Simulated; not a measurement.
Data:

ScSiCN:
```
ScSiCN
1.0
    3.29423     0.00000     0.00000
   -1.64711     2.85288     0.00000
    0.00000     0.00000     5.16346
Sc Si C N
1 1 1 1
Direct
  0.33333   0.66667   0.52473
  0.66667   0.33333   0.99492
  0.33333   0.66667   0.08175
  0.66667   0.33333   0.64859
```

This is the PBEsol-relaxed structure. x, y and z are the axes in which the lattice vectors are written.

All from plane-wave PAW PBEsol, unless another level is named. Predict the bulk modulus (Birch–Murnaghan fit).

166 GPa.

Next, the highest zone-centre frequency (without LO–TO term)?

716 cm⁻¹.

Next, the piezoelectric stress constants (proper, relaxed ions, C/m²)?

e15 = e24 = 0.77, e16 = e21 = -0.51, e22 = 0.51, e31 = e32 = 0.82, e33 = -1.29.

Space group P3m1. The start of the workflow was typed in or built on a structure type; neither database checked (COD, Materials Project) lists it. Whether it is the stable phase at ambient conditions was not checked. Symmetry was held in the PBEsol relaxation; whether a distortion lowers the energy is not shown. The run is not spin-polarised. The volume moved by -18 % from the start of the relaxation. Signs of piezoelectric constants follow the polarity of the cell as given.

Potentials: the earlier of the program's two PAW sets. The files were generated under PBE; for other functionals the program regenerates the frozen cores, and for LDA and PBEsol the local potential too.
